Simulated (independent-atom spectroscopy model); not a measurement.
**X-ray reflectivity of PbS / BN / Pd / InP**

Simulated: specular X-ray reflectivity by Parratt recursion with Névot-Croce roughness and Henke factors; no beam divergence or background; θ is the grazing angle of incidence, not 2θ. Photon energy 17479.3 eV; layers from the top.

```tsv
layer	density (g/cm³)	thickness (nm)	roughness of its top (nm)
PbS	6.76	10.5	0.43
BN	1.82	14	0.31
Pd	10.3	9.55	0.23
InP	4.81	substrate	0.26
```

| θ (°) | log₁₀ R |
| --- | --- |
| 0.06 | -0.04 |
| 0.07 | -0.05 |
| 0.08 | -0.06 |
| 0.09 | -0.07 |
| 0.1 | -0.09 |
| 0.11 | -0.12 |
| 0.12 | -0.29 |
| 0.13 | -0.08 |
| 0.14 | -0.11 |
| 0.15 | -0.15 |
| 0.16 | -0.22 |
| 0.17 | -0.39 |
| 0.18 | -1.06 |
| 0.19 | -0.70 |
| 0.2 | -0.37 |
| 0.21 | -0.40 |
| 0.22 | -0.59 |
| 0.23 | -0.95 |
| 0.24 | -1.33 |
| 0.25 | -1.34 |
| 0.26 | -1.38 |
| 0.27 | -1.62 |
| 0.28 | -1.97 |
| 0.29 | -2.02 |
| 0.3 | -2.01 |
| 0.31 | -2.31 |
| 0.32 | -3.44 |
| 0.33 | -2.34 |
| 0.34 | -1.79 |
| 0.35 | -1.58 |
| 0.36 | -1.57 |
| 0.37 | -1.71 |
| 0.38 | -2.02 |
| 0.39 | -2.44 |
| 0.4 | -2.55 |
| 0.41 | -2.40 |
| 0.42 | -2.39 |
| 0.43 | -2.61 |
| 0.44 | -3.13 |
| 0.45 | -4.35 |
| 0.46 | -3.69 |
| 0.47 | -3.35 |
| 0.48 | -3.28 |
| 0.49 | -3.03 |
| 0.5 | -2.69 |
| 0.51 | -2.46 |
| 0.52 | -2.38 |
| 0.53 | -2.44 |
| 0.54 | -2.66 |
| 0.55 | -3.06 |
| 0.56 | -3.40 |
| 0.57 | -3.13 |
| 0.58 | -2.91 |
| 0.59 | -2.88 |
| 0.6 | -3.02 |
| 0.61 | -3.33 |
| 0.62 | -3.64 |
| 0.63 | -3.56 |
| 0.64 | -3.38 |
| 0.65 | -3.33 |

The reflectivity stays below one half from 0.17° on. Away from its ends the grid shows 7 minima deeper than 0.02 in log₁₀ R, and log₁₀ R is -3.3 at 0.65°.
